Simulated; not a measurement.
NiCl2:
```cif
data_Cl6Ni3
_chemical_formula_sum 'Ni3 Cl6'
_space_group_name_H-M_alt 'R-3m :H'
_space_group_IT_number 166
_space_group_name_Hall '-R 3 2"'
_cell_length_a 3.41784
_cell_length_b 3.41784
_cell_length_c 18.41168
_cell_angle_alpha 90.000
_cell_angle_beta 90.000
_cell_angle_gamma 120.000
loop_
_atom_site_label
_atom_site_type_symbol
_atom_site_symmetry_multiplicity
_atom_site_Wyckoff_symbol
_atom_site_fract_x
_atom_site_fract_y
_atom_site_fract_z
_atom_site_occupancy
Ni1 Ni 3 a 0.00000 0.00000 0.00000 1
Cl1 Cl 6 c 0.00000 0.00000 0.26346 1
```
(The calculation used a cell of 3 atoms; values per cell refer to that cell.)
The run is spin-polarised.

Relaxed at zero pressure with the unnamed program at the PBEsol level (PAW).

**Question.** The volume is raised by 3 % and shape and atoms relax at that volume. What pressure results, and how do the axes share the change?

**Answer.** -0.1 GPa; a 0.1 %, b 0.1 %, c 2.9 %; the energy rises by 0 meV/atom.

**Question.** The gap sampled on the k-mesh is 0.88 eV before. And after?

**Answer.** 0.89 eV.

**Question.** Give the new structure.

**Answer.** 
Space group R-3m, hexagonal axes (No. 166); a = b = 3.420 Å, c = 18.940 Å, α = β = 90.00°, γ = 120.00°

| atom | site | symmetry | x | y | z |
|---|---|---|---|---|---|
| Ni | 3a | -3m | 0.0000 | 0.0000 | 0.0000 |
| Cl | 6c | 3m | 0.0000 | 0.0000 | 0.2655 |

The phase is kept; no other phase was compared at this pressure.

The first step of the workflow began from a Materials Project structure, measured or hypothetical; the Crystallography Open Database files this formula in space group No. 166, but the cells were not matched. Its standing as an ambient phase is unchecked. Symmetry was held in the PBEsol relaxation; of distortions, only those at the zone centre were tested. Magnetic state: ferromagnetic, which is not the lowest state found: of 4 collinear orders compared on coarse meshes, ferromagnetic layers stacked antiferromagnetically along c came out lower, by less than 1 meV/atom. No Hubbard U is applied. A crystal of weakly bound layers computed without a dispersion correction: the cell and the soft elastic constants depend strongly on that.

Potentials: the later of the program's two PAW sets.
